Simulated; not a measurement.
Q: Each is relaxed and computed with an electronic-structure code at the PBE level (PAW). Which is the only metal?
A. GeS, P4/nmm (Ge on 2c, S on 2a)
B. GeSe, wurtzite
C. VGe2, I4/mcm (Ge on 8h, V on 4a)
D. GeS2, R-3m (Ge on 3a, S on 6c)

A: C, VGe2, I4/mcm (Ge on 8h, V on 4a). VGe2: metal; GeS2: gap 0.67 eV (indirect); GeS: gap 0.53 eV (indirect); GeSe: gap 0.91 eV (indirect). Constructed cells (a structure type filled with these elements, in neither database checked): VGe2, I4/mcm (Ge on 8h, V on 4a); GeS2, R-3m (Ge on 3a, S on 6c); GeS, P4/nmm (Ge on 2c, S on 2a); GeSe, wurtzite. Not the usual ambient phase: GeSe, wurtzite. Began spin-polarised and lost the moments: VGe2, I4/mcm (Ge on 8h, V on 4a). Weakly bound layers, chains or molecules computed without a dispersion correction, so cells and soft constants are ill determined: GeS2, R-3m (Ge on 3a, S on 6c); GeS, P4/nmm (Ge on 2c, S on 2a). All cells were relaxed under the symmetry of their starts (and spin orders); stability against distortions was not tested throughout. Spin–orbit coupling is left out wherever it is not named.

Potentials: the later of the program's two PAW sets.
